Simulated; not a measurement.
TiTe₂:
```cif
data_Te2Ti
_chemical_formula_sum 'Ti1 Te2'
_space_group_name_H-M_alt 'P-3m1'
_space_group_IT_number 164
_space_group_name_Hall '-P 3 2"'
_cell_length_a 3.66681
_cell_length_b 3.66681
_cell_length_c 6.33640
_cell_angle_alpha 90.000
_cell_angle_beta 90.000
_cell_angle_gamma 120.000
loop_
_atom_site_label
_atom_site_type_symbol
_atom_site_symmetry_multiplicity
_atom_site_Wyckoff_symbol
_atom_site_fract_x
_atom_site_fract_y
_atom_site_fract_z
_atom_site_occupancy
Ti1 Ti 1 a 0.00000 0.00000 0.00000 1
Te1 Te 2 d 0.33333 0.66667 0.26928 1
```

Relaxed with LDA.

Decompose the optical modes at the zone centre into irreducible representations, and say which are infrared and Raman allowed.

Point group -3m: Γ_opt = A1g + A2u + Eg + Eu. Infrared: A2u, Eu. Raman: A1g, Eg.

Assign frequencies (DFPT, the unnamed program at the LDA level (PAW)).

Eg 104, A1g 149, Eu 191, A2u 283 cm⁻¹.

Symmetry was held in the LDA relaxation; of distortions, only those at the zone centre were tested. The run is not spin-polarised. A crystal of weakly bound layers computed without a dispersion correction: the cell and the soft elastic constants depend strongly on that. As this level gives no gap, phonon frequencies hold no LO–TO term and depend on the k-mesh and smearing (Fermi–Dirac, 0.1 eV here). Scalar-relativistic: spin–orbit coupling is off unless named, which matters more the heavier the elements.

Potentials: the later of the program's two PAW sets.
